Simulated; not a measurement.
An input:

Input:
```yaml
crystal:
  lattice:
    - [3.7411532152, 0.0, 0.0]
    - [0.0, 3.7411532152, 0.0]
    - [0.0, 0.0, 3.7411532152]
  atoms:
    - { symbol: Ag, position: [0.0, 0.0, 0.0] }
    - { symbol: I, position: [0.5, 0.5, 0.5] }
kpoints:
  mp_grid: { grid: [11, 11, 11] }
  band_path:
    path:
      - [[0.0, 0.0, 0.0], [0.0, 0.5, 0.0], [0.5, 0.5, 0.0], [0.0, 0.0, 0.0], [0.5, 0.5, 0.5], [0.0, 0.5, 0.0]]  # Γ-X-M-Γ-R-X
      - [[0.5, 0.5, 0.5], [0.5, 0.5, 0.0]]  # R-M
    npoints: 18
basis: { xc_grid: 2 }
hamiltonian:
  xc: pbesol
  pseudopotentials: { kind: paw }
scf:
  n_extra_bands: 8
  convergence: { dr2_threshold: 0.0000000001 }
  occupations: { method: gaussian, width: 0.05 }
checkpoint: { write: metal.run }
output:
  forces: true
  stress: true
  eigenvalues: true
  cutoff_correction: 700 eV
  dos:
    e_range: [-15.0, 12.0]
    de: 0.05
    nscf_kmesh: { grid: [17, 17, 17] }
    projected: { site_lists: { cell: [Ag, I] } }
```

Task: How many symmetry operations and irreducible k-points will the run report?

Result: 48 operations, 56 of 1331 k-points.

Task: With a cutoff of 420 eV, how many plane waves at Γ?

Result: 1021.

It took around 18 core-seconds (rough) on shared server cores.

Space group Pm-3m (CsCl type). The first step of the workflow began from a Materials Project structure, measured or hypothetical; the Crystallography Open Database copy checked does not list it. It is not the phase usual at ambient conditions (space group No. 186, 216). The cell was relaxed with PBEsol under the symmetry of its start. At this level the phase is mechanically unstable. No spin polarisation was allowed. Its formation energy is positive at this level. Scalar-relativistic: spin–orbit coupling is off unless named, which matters more the heavier the elements.

Potentials: the later of the program's two PAW sets.

The program is a plane-wave DFT code.
